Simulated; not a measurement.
Sc₂NO₂:
```yaml
crystal:
  lattice:
    - [3.23306, 0.00000, 0.00000]
    - [-1.61653, 2.79992, 0.00000]
    - [0.00000, 0.00000, 35.00000]
  atoms:
    - { symbol: O, position: [0.33333, 0.66667, 0.43753] }
    - { symbol: Sc, position: [0.66667, 0.33333, 0.45898] }
    - { symbol: N, position: [0.00000, 0.00000, 0.50000] }
    - { symbol: Sc, position: [0.33333, 0.66667, 0.54102] }
    - { symbol: O, position: [0.66667, 0.33333, 0.56247] }
```
The run is spin-polarised; directions of the spins, atom by atom: 0 0 ↓ 0 0.
Free-standing layer in the xy plane with vacuum along z and no interaction between images.

Relaxed with r²SCAN+D4.

### Question
All from r²SCAN+D4 in a plane-wave PAW code, unless another level is named. Give the electronic character.

### Answer
metallic.

### Question
Predict the work function.

### Answer
7.35 eV.

Space group P-3m1 (M2XT2 MXene (fcc sites)-type). The layer was typed in or built on a layer type; whether it exists free-standing was not checked. The r²SCAN+D4 relaxation kept the symmetry of its start; its stability against distortions is not shown here. Magnetic state: ferromagnetic, chosen from 3 collinear starts compared on coarse meshes (ties went to the first, and starts can fall back to one state), not a proven ground state. Other orbital occupations within this spin state were not tried. No Hubbard U is applied.

Potentials: the later of the program's two PAW sets.
